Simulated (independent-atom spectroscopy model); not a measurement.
Simulated characterisation of TbAu

Density 12.932 g/cm³ (from a cell in the Crystallography Open Database); formula mass 356 g/mol; mass fractions Tb 44.6 %, Au 55.4 %.

**Photon attenuation.** Computed as the mass-weighted sum of elemental attenuation coefficients from the Elam tables.

| hν (keV) | μ/ρ (cm²/g) | half-value layer (mm) | photo (%) | coherent (%) | incoherent (%) |
| --- | --- | --- | --- | --- | --- |
| 1.85 | 2525 | 0.000212 | 99.6 | 0.4 | 0.0 |
| 5 | 540.1 | 0.000992 | 98.6 | 1.3 | 0.0 |
| 17.48 | 90.61 | 0.00592 | 97.3 | 2.6 | 0.1 |
| 31.8 | 19.05 | 0.0281 | 93.8 | 5.7 | 0.5 |
| 40 | 10.44 | 0.0513 | 91.6 | 7.4 | 0.9 |
| 50 | 5.833 | 0.0919 | 88.9 | 9.4 | 1.7 |
| 165 | 1.219 | 0.440 | 86.1 | 6.0 | 7.9 |
| 300 | 0.3188 | 1.68 | 66.4 | 7.7 | 25.9 |
| 356 | 0.2318 | 2.31 | 58.6 | 7.7 | 33.7 |
| 661.7 | 0.09745 | 5.50 | 31.2 | 5.6 | 63.2 |

**Electron mean free paths.** Computed with TPP-2M (inelastic) and free-atom Dirac partial waves (elastic, transport); the effective attenuation length for overlayers is L = λ(1 − 0.738 ω) with albedo ω = λ/(λ + λ_tr). The TPP-2M gap parameter is set to 0, which shortens the paths if the solid is an insulator. Both formulas are extrapolated above 2 keV.

TPP-2M valence count per formula unit: 20; free-electron plasmon energy 24.5 eV.

```
energy (eV)  inelastic λ (nm)  elastic (nm)  transport (nm)  albedo  attenuation length (nm)
        100             0.451         0.230            1.43   0.240                    0.371
        200             0.557         0.330            2.05   0.213                    0.469
        300             0.687         0.423            1.97   0.259                    0.556
        984              1.51         0.796            3.31   0.314                     1.16
       1000              1.53         0.803            3.35   0.314                     1.18
       5000              5.40          1.82            21.4   0.201                     4.60
       7830              7.82          2.34            40.1   0.163                     6.88
      10000              9.60          2.68            56.5   0.145                     8.57
```

**X-ray fluorescence.** Calculated with the Sherman equation for a thick sample under monochromatic light: primary fluorescence only, ideal detector. Only a fixed set of main lines is modelled (Kα, Kβ; from Sc Lℓ, Lη, Lα, Lβ1-4,6,15, Lγ1-3; from Gd Mα and Mβ, which are rough), and Siegbahn partners within 80 eV are merged at their weighted mean. Lines under 1 keV or 0.3 % are left out.

Conditions: 17.479 keV photons, incidence 60°, take-off 40° from the surface.

```tsv
energy (keV)	assignment	relative intensity	depth (μm)
2.121	Au Mα1,2	2.1	0.25
2.203	Au Mβ	1.4	0.27
5.546	Tb Lℓ	0.59	1.0
6.269	Tb Lα1,2	18.3	1.3
6.284	Tb Lη	0.31	1.3
6.940	Tb Lβ4	3.0	1.6
6.977	Tb Lβ1	14.0	1.6
7.097	Tb Lβ3	4.4	1.7
7.367	Tb Lβ2,15	4.2	1.8
8.105	Tb Lγ1	2.4	1.6
8.413	Tb Lγ2,3	1.6	1.5
8.494	Au Lℓ	4.6	1.5
9.628	Au Lα2	11.2	1.8
9.713	Au Lα1	100.0	1.8
10.309	Au Lη	1.9	2.0
11.160	Au Lβ6	1.8	2.4
11.205	Au Lβ4	7.3	2.4
11.443	Au Lβ1	84.2	2.5
11.583	Au Lβ2,15	28.6	2.5
11.610	Au Lβ3	9.0	2.5
13.382	Au Lγ1	16.6	2.5
13.709	Au Lγ2	2.0	2.6
13.807	Au Lγ3	2.2	2.3
```

The depth is the 1/e sampling depth of each line in this geometry.

**Photoelectron survey.** Peak areas are calculated for a homogeneous solid (computed cross sections, dipole angular factors, TPP-2M paths, tabulated binding energies of the elements, no chemical shifts). The TPP-2M gap parameter is set to 0, which shortens the paths if the solid is an insulator. At this photon energy non-dipole terms are ignored and TPP-2M is extrapolated. Listed are full shells bound by more than 14 eV, with kinetic energy above 150 eV and area above 1 % of the strongest (a doublet is listed only if both partners pass the cuts on binding and kinetic energy, and then whole if its stronger partner passes 1 %); Auger lines and the 2s levels of N, O and F are left out, and shallow levels are bands in real solids.

Conditions: photon energy 5414.7 eV, 60° between source and analyser.

```csv
binding energy (eV),assignment,relative intensity
22.6,Tb 5p3/2,2.0
28.7,Tb 5p1/2,1.1
45.6,Tb 5s,1.3
57.2,Au 5p3/2,4.9
74.2,Au 5p1/2,2.8
83.9,Au 4f7/2,4.5
87.6,Au 4f5/2,3.7
107.2,Au 5s,2.6
150.5,Tb 4d,16.1
284.1,Tb 4p3/2,14.6
322.4,Tb 4p1/2,8.1
335.1,Au 4d5/2,26.1
353.2,Au 4d3/2,19.5
396.0,Tb 4s,7.5
546.3,Au 4p3/2,26.9
642.7,Au 4p1/2,14.0
762.1,Au 4s,11.3
1241.1,Tb 3d5/2,43.5
1276.9,Tb 3d3/2,31.7
1611.0,Tb 3p3/2,53.5
1768.0,Tb 3p1/2,28.1
1968.0,Tb 3s,21.9
2206.0,Au 3d5/2,100.0
2291.0,Au 3d3/2,72.6
2743.0,Au 3p3/2,69.6
3148.0,Au 3p1/2,30.1
3425.0,Au 3s,19.2
```
